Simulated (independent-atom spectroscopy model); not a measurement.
# Angle-resolved photoemission from 1.6 nm TaN on GaAs

Calculated: angle-resolved photoelectron peak ratio of a uniform film on a substrate, with effective attenuation lengths from TPP-2M inelastic mean free paths (nominal band gaps) corrected for elastic scattering by the single-scattering albedo, Dirac-Hartree-Slater cross sections, magic-angle geometry in the dipole approximation. Angles are from the surface normal. Film TaN (13.87 g/cm³) on GaAs (5.32 g/cm³), photon energy 1486.7 eV, peaks Ta 4d5/2 (film) and Ga 2p3/2 (substrate).

Attenuation lengths: 1.39 nm for the film peak in the film, 0.605 nm for the substrate peak in the film and 0.826 nm in the substrate.

The ratio is R = R∞·[1 − exp(−d/(L_f cos θ))]/exp(−d/(L_s cos θ)), with L_f and L_s the first two lengths and R∞ = 1.413 the ratio of the bulk signals, which holds the third.

```
emission angle (°)  film/substrate ratio
                 0                  13.6
                10                  14.2
                20                  16.6
                30                  22.0
                40                  34.6
                45                  47.6
                50                  71.8
                55                   123
```
